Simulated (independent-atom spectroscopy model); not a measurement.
# Data sheet for EuZn₂Ge₂ from an independent-atom model

Density 7.255 g/cm³ (from a DFT-relaxed cell); formula mass 428 g/mol; mass fractions Eu 35.5 %, Zn 30.6 %, Ge 33.9 %.

**X-ray optical constants.** Computed refractive index n = 1 − δ + iβ (Henke tables, independent atoms, no near-edge structure). The attenuation length counts photoabsorption alone, and no critical angle is given where β exceeds 0.3 δ.

```
hν (eV)          δ          β  attenuation length (μm)  critical angle (°)
  676.8  1.824e-03  4.684e-04                    0.311                3.46
   2040  2.985e-04  9.531e-05                    0.507                   –
 2293.2  2.413e-04  6.335e-05                    0.679                1.26
 4510.8  6.278e-05  5.653e-06                     3.87               0.642
 5414.7  4.306e-05  2.915e-06                     6.25               0.532
  12500  8.282e-06  8.259e-07                     9.56               0.233
```

The total electron density is 1.91 per Å³.

**X-ray fluorescence.** Simulated primary fluorescence of a thick homogeneous sample (Sherman equation, xraylib cascade cross sections); no secondary enhancement or detector response. Only a fixed set of main lines is modelled (Kα, Kβ; from Sc Lℓ, Lη, Lα, Lβ1-4,6,15, Lγ1-3; from Gd Mα and Mβ, which are rough), and Siegbahn partners within 80 eV are merged at their weighted mean. Lines under 1 keV or 0.3 % are left out.

Conditions: 17.479 keV photons, incidence 45°, take-off 45° from the surface.

| energy (keV) | assignment | relative intensity | depth (μm) |
| --- | --- | --- | --- |
| 5.177 | Eu Lℓ | 0.41 | 3.2 |
| 5.843 | Eu Lα1,2 | 13.0 | 4.0 |
| 6.438 | Eu Lβ4 | 1.7 | 4.9 |
| 6.457 | Eu Lβ1 | 9.6 | 4.9 |
| 6.571 | Eu Lβ3 | 2.5 | 5.1 |
| 6.844 | Eu Lβ2,15 | 2.9 | 5.5 |
| 7.484 | Eu Lγ1 | 1.4 | 4.2 |
| 7.784 | Eu Lγ2,3 | 0.78 | 3.8 |
| 8.631 | Zn Kα1,2 | 76.1 | 4.3 |
| 9.572 | Zn Kβ1,3 | 12.6 | 5.2 |
| 9.876 | Ge Kα1,2 | 100.0 | 4.0 |
| 10.980 | Ge Kβ1,3 | 17.5 | 4.9 |
| 11.101 | Ge Kβ2 | 0.39 | 5.0 |

The depth is the 1/e sampling depth of each line in this geometry.

**Photon attenuation.** Computed as the mass-weighted sum of elemental attenuation coefficients from the Elam tables.

```tsv
hν (keV)	μ/ρ (cm²/g)	half-value layer (mm)	photo (%)	coherent (%)	incoherent (%)
9.13	146.1	0.00654	98.2	1.7	0.0
10	177.3	0.00539	98.7	1.3	0.0
36.1	8.126	0.118	93.2	5.4	1.4
40	6.137	0.156	92.0	6.1	1.9
50	8.587	0.111	95.6	3.0	1.4
59.54	5.436	0.176	94.1	3.6	2.2
100	1.420	0.673	85.9	5.8	8.3
200	0.2985	3.20	57.7	7.8	34.5
300	0.1578	6.05	35.5	6.9	57.6
409	0.1120	8.53	21.9	5.3	72.7
```
